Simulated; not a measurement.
Input file for the unnamed code:

Unnamed-code input:
```yaml
crystal:
  lattice:
    - [3.9422524068, 0.0, 0.0]
    - [-1.9711262034, 3.4140907324, 0.0]
    - [0.0, 0.0, 4.65563629]
  atoms:
    - { symbol: Na, position: [0.3333333333, 0.6666666667, 0.75] }
    - { symbol: F, position: [0.6666666667, 0.3333333333, 0.75] }
    - { symbol: Na, position: [0.6666666667, 0.3333333333, 0.25] }
    - { symbol: F, position: [0.3333333333, 0.6666666667, 0.25] }
kpoints:
  mp_grid: { grid: [8, 8, 6] }
  band_path:
    path:
      - [[0.0, 0.0, 0.0], [0.5, 0.0, 0.0], [0.3333333333, 0.3333333333, 0.0], [0.0, 0.0, 0.0], [0.0, 0.0, 0.5], [0.5, 0.0, 0.5], [0.3333333333, 0.3333333333, 0.5], [0.0, 0.0, 0.5]]  # Γ-M-K-Γ-A-L-H-A
      - [[0.5, 0.0, 0.5], [0.5, 0.0, 0.0]]  # L-M
      - [[0.3333333333, 0.3333333333, 0.5], [0.3333333333, 0.3333333333, 0.0]]  # H-K
      - [VBM, CBM]
    npoints: 12
basis: { xc_grid: 2 }
hamiltonian:
  xc: pbe
  pseudopotentials: { kind: paw }
scf:
  n_extra_bands: 8
  convergence: { dr2_threshold: 0.0000000001 }
  occupations: { method: fixed }
checkpoint: { write: static.run }
output:
  forces: true
  stress: true
  eigenvalues: true
  cutoff_correction: 700 eV
  dos:
    e_range: [-15.0, 12.0]
    de: 0.05
    nscf_kmesh: { grid: [12, 12, 9] }
    projected: { site_lists: { cell: [F, Na] } }
```

Output (shortened):

```
Pseudopotentials: kind: paw
Pseudopotential: Na, paw, valence charge 9
Pseudopotential: F, paw, valence charge 7
Functional definition: PBE
Crystal: 4 atoms, lattice volume = 62.661 Å³
Basis set: ecut = 420 eV, 1239 PW (Γ), exchange–correlation on 54×54×64 points (8 copies of the dense FFT grid, shifted against one another)
Bands: 24, of which v1, the nominal top of the filled ones, is band 16 counted from 1 (15 counted from 0)
Symmetry: 24 space group operations
Space group: P63/mmc (ITA 194), of the structure as read, at distance tolerance 4.0e-5 Å
k-points: 40 of 384
Initial wavefunctions: pseudopotential atomic-orbital guess
Eigensolver: davidson
Functional: x = pbe(κ = 0.804, μ = 0.2195149727645171), c = pbe(β = 0.06672455060314922)
SCF iter   1: F=—  HF=-4594.721671 eV  |F-HF|=—  |Δ(HF+E_count)|=         —  Δρ=6.92e-4  dr2=2.40e-4  ethr=1.77e-3  ⟨swp⟩=4.1  Hψ=3554  notcnv=0  defer=224
all-band conjugate gradients solve this SCF's bands
preconditioner: auto → Resta (q_TF=auto, 2.439 Å⁻¹)
SCF iter   2: F=—  HF=-4594.721148 eV  |F-HF|=—  |Δ(HF+E_count)|=   5.23e-4  Δρ=3.74e-4  dr2=8.65e-5  ethr=7.50e-7  ⟨swp⟩=2.0  Hψ=2000  notcnv=0  defer=240
SCF iter   3: F=—  HF=-4594.720566 eV  |F-HF|=—  |Δ(HF+E_count)|=   5.82e-4  Δρ=1.38e-4  dr2=1.01e-5  ethr=2.70e-7  ⟨swp⟩=2.0  Hψ=1493  notcnv=0  defer=240
SCF iter   4: F=—  HF=-4594.720585 eV  |F-HF|=—  |Δ(HF+E_count)|=   1.93e-5  Δρ=4.20e-5  dr2=5.28e-7  ethr=3.15e-8  ⟨swp⟩=2.0  Hψ=1477  notcnv=0  defer=224
SCF iter   5: F=—  HF=-4594.720588 eV  |F-HF|=—  |Δ(HF+E_count)|=   2.68e-6  Δρ=7.97e-6  dr2=1.72e-8  ethr=1.65e-9  ⟨swp⟩=2.0  Hψ=1513  notcnv=0  defer=109
SCF iter   6: F=—  HF=-4594.720588 eV  |F-HF|=—  |Δ(HF+E_count)|=   5.25e-8  Δρ=3.75e-6  dr2=5.37e-9  ethr=5.38e-11  ⟨swp⟩=2.0  Hψ=1493  notcnv=0  defer=122
SCF iter   7: F=—  HF=-4594.720588 eV  |F-HF|=—  |Δ(HF+E_count)|=  9.64e-11  Δρ=1.14e-6  dr2=3.47e-10  ethr=1.68e-11  ⟨swp⟩=3.0  Hψ=1493  notcnv=0  defer=122
SCF iter   8: F=-4594.720588 eV  HF=-4594.720588 eV  |F-HF|=1.36e-11  |Δ(HF+E_count)|=  1.35e-10  Δρ=3.65e-7  dr2=3.70e-11  ethr=1.00e-12  ⟨swp⟩=9.1  Hψ=4301  notcnv=0
SCF 1 converged in 8 iterations: F = -4594.720588 eV  dr2 = 3.70e-11
NSCF: frozen V_eff on 28 k-points
NSCF: frozen V_eff on 28 k-points
NSCF: frozen V_eff on 17 k-points
NSCF: frozen V_eff on 3 k-points
NSCF: frozen V_eff on 3 k-points
NSCF: frozen V_eff on 3 k-points
NSCF: frozen V_eff on 3 k-points
NSCF: frozen V_eff on 124 k-points
NSCF: frozen V_eff on 95 k-points
SCF converged after 8 iterations
Free energy (F): -4594.720588 eV
Harris-Foulkes:  -4594.720588 eV  (|F-HF|=1.36e-11)
Internal energy: -4594.720588 eV  (E = F + TS)
E sigma→0 (E₀):  -4594.720588 eV
Estimated correction to a cutoff of 700 eV: -0.011791 eV
Fermi energy:    -0.542493 eV
--- Per-component energies (eV) ---
  E_band       = -519.135305
  E_kinetic    = 657.324467
  E_local      = -3887.158520  (includes V_loc(G=0)·N_el)
  E_nonlocal   = 377.242233
  E_hartree    = 1426.259207
  E_xc         = -239.985876
  E_vxc        = -307.779253  (∫ρ·V_xc dr)
  E_paw        = -927.160125  (= ΣΔE_a)
  E_vpaw       = -211.286633  (= ΣTr[D̂ρ^β])
  E_aug_tail   = 0.004060  (compensation charges beyond the density's cutoff)
  E_ewald      = -2001.246034
  E_smearing   =  0.000000  (= −TS)
  E_closure    = 0.000000  (closes the sum)
  Σ components = -4594.720588   (vs F -4594.720588, Δ=0.00e0)
  [band-id]    e_kinetic+e_local+e_nonlocal+2·e_hartree+e_vxc+e_vpaw+e_augmentation_tail = -519.135231   (vs E_band -519.135305, Δ=7.47e-5)
--- Forces (eV/Å), atoms counted from 1 ---
  atom   1  Na     0.00000000     0.00000000     0.00000000
  atom   2  F      0.00000000     0.00000000     0.00000000
  atom   3  Na     0.00000000     0.00000000     0.00000000
  atom   4  F      0.00000000     0.00000000     0.00000000
  max |Σ_I F_I| component: 8.10e-18 eV/Å
--- Stress (GPa, compression-positive) ---
        0.012272       0.000000       0.000000
        0.000000       0.012272       0.000000
        0.000000       0.000000       0.000500
  P = ⅓ Tr σ = 0.0083 GPa (0.083 kbar)
  The stress holds the Pulay correction. Without it, at fixed plane waves, as pw.x and ABINIT print it: P = -0.3651 GPa
  The stress includes an estimate of the error left by incomplete SCF convergence (largest component -0.0001 GPa).
--- Band table (eV; the first three rows and the last of 40) ---
  k-point 0: bands = ["-47.8159", "-47.8021", "-19.7915", "-19.7557", "-19.7557", "-19.7151", "-19.7151", "-19.6794", "-19.5662", "-19.3728", "-1.5853", "-1.0889", "-1.0889", "-0.8046", "-0.8046", "-0.5425", "4.9550", "11.8653", "11.9875", "14.5751", "14.5751", "17.0004", "17.0004", "17.3568"]
  k-point 1: bands = ["-47.8150", "-47.8030", "-19.8834", "-19.8515", "-19.7530", "-19.7530", "-19.7178", "-19.7178", "-19.3806", "-19.2780", "-1.5682", "-1.0714", "-1.0714", "-0.8255", "-0.8255", "-0.6851", "5.2486", "10.1491", "13.8586", "14.6665", "14.6665", "16.7592", "16.7592", "17.5361"]
  k-point 2: bands = ["-47.8124", "-47.8055", "-20.0100", "-20.0040", "-19.7454", "-19.7454", "-19.7251", "-19.7251", "-19.1969", "-19.1499", "-1.4899", "-1.0228", "-1.0228", "-1.0002", "-0.8811", "-0.8811", "6.0369", "8.5553", "14.9577", "14.9577", "15.8713", "16.1420", "16.1420", "17.9117"]
  k-point 39: bands = ["-47.8079", "-47.8079", "-20.3144", "-20.3144", "-19.7501", "-19.7501", "-19.6891", "-19.6891", "-18.8588", "-18.8588", "-1.6786", "-1.6786", "-1.1454", "-1.1454", "-0.6942", "-0.6942", "9.4401", "9.4401", "11.7385", "11.7385", "12.7912", "12.7912", "18.5969", "18.5969"]
  band table: 24 of 24 bands, residual norms ≤ 1.0e-3 eV
```

Cost: around 17 core-seconds (rough) on shared cores.

Space group P6_3/mmc. The start of the workflow was typed in or built on a structure type; neither database checked (COD, Materials Project) lists it. It is not the phase usual at ambient conditions (space group No. 225). The cell was relaxed with PBE under the symmetry of its start; its stability against distortions is not shown here.

Potentials: the later of the program's two PAW sets.

The unnamed code is a plane-wave DFT program.
